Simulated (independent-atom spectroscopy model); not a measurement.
Ca₃Ga₅: neutron scattering length density

Material: Ca₃Ga₅, density 4.383 g/cm³ (from a DFT-relaxed cell). Calculated from tabulated bound coherent scattering lengths (real part) and cross sections, with absorption scaled as 1/v; nuclear scattering only.

Input settings:

```yaml
task: "neutron"
elements: ["Ca", "Ga"]
counts: [3, 5]
density: 4.383   # g/cm^3
wavelength: 1.798   # A
hydrogen: "none present"
```

Wavelength 1.798 Å.

| Item | Value |
| --- | --- |
| Scattering length density | 2.85 × 10⁻⁶ Å⁻² |
| Critical q | 0.0120 Å⁻¹ |
| Absorption coefficient | 0.0847 cm⁻¹ |
| Incoherent coefficient | 0.00535 cm⁻¹ |
| N × coherent cross section (no crystal structure) | 0.235 cm⁻¹ |
| 1/e length, absorption and incoherent | 111 mm |
| X-ray scattering length density at Cu Kα (rₑNΣf₁, Henke) | 33.3 × 10⁻⁶ Å⁻² |
